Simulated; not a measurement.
This cell of RbH (rock salt) is off equilibrium:

```
CELL_PARAMETERS angstrom
      0.00000     3.08111     3.08111
      3.08111     0.00000     3.08111
      3.08111     3.08111     0.00000
ATOMIC_POSITIONS crystal
  Rb 0.50000 0.50000 0.50000
  H  0.00000 0.00000 0.00000
```

Level of theory: r2SCAN (plane waves to 500 eV, PAW, scalar-relativistic). k mesh 10×10×10 (Γ-centred), Fermi-Dirac smearing 0.05 eV. The energy includes the smearing's −TS. Stress and pressure are positive under compression. RbH was relaxed with its symmetry unable to fall.

**Question.** Give the stress tensor in GPa and the pressure.

**Answer.** 
```
  -0.81     0.00     0.00
   0.00    -0.81     0.00
   0.00     0.00    -0.81
```
The pressure, a third of the trace, is -0.81 GPa.

**Question.** It is the relaxed cell deformed to V/V₀ = 1.080, (c/a)/(c/a)₀ = 1.000, c along z, fractional positions held. What is its energy relative to the relaxed cell?

**Answer.** 5.9 meV/atom.

(Under strain, the slope of the energy per volume gives the stress and its curvature an elastic modulus.)
